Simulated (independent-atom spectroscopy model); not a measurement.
## X-ray reflectivity of Pd / B₄C / SnO₂ / InP

Calculated: specular X-ray reflectivity by Parratt recursion with Névot-Croce roughness and Henke factors; no beam divergence or background; θ is the grazing angle of incidence, not 2θ. Photon energy 10000 eV; layers from the top.

| layer | density (g/cm³) | thickness (nm) | roughness of its top (nm) |
| --- | --- | --- | --- |
| Pd | 10.22 | 6.56 | 0.26 |
| B₄C | 2.15 | 24.8 | 0.28 |
| SnO₂ | 6.07 | 10.1 | 0.67 |
| InP | 4.81 | substrate | 0.53 |

(θ (°), log₁₀ R): (0.070, -0.01), (0.090, -0.01), (0.110, -0.02), (0.130, -0.02), (0.150, -0.03), (0.170, -0.03), (0.190, -0.07), (0.210, -0.04), (0.230, -0.06), (0.250, -0.17), (0.270, -0.22), (0.290, -0.13), (0.310, -0.19), (0.330, -0.38), (0.350, -0.54), (0.370, -0.45), (0.390, -0.47), (0.410, -0.59), (0.430, -0.77), (0.450, -0.95), (0.470, -1.10), (0.490, -1.15), (0.510, -1.19), (0.530, -1.36), (0.550, -1.77), (0.570, -2.43), (0.590, -2.32), (0.610, -2.22), (0.630, -2.60), (0.650, -4.57), (0.670, -2.87), (0.690, -2.48), (0.710, -2.44), (0.730, -2.49), (0.750, -2.49), (0.770, -2.41), (0.790, -2.29), (0.810, -2.17), (0.830, -2.15), (0.850, -2.25), (0.870, -2.44), (0.890, -2.49), (0.910, -2.38), (0.930, -2.34), (0.950, -2.46), (0.970, -2.70), (0.990, -2.93), (1.010, -2.97), (1.030, -2.98), (1.050, -3.12)

The reflectivity stays below one half from 0.33° on. Away from its ends the grid shows 7 minima deeper than 0.02 in log₁₀ R, and log₁₀ R is -3.1 at 1.05°.
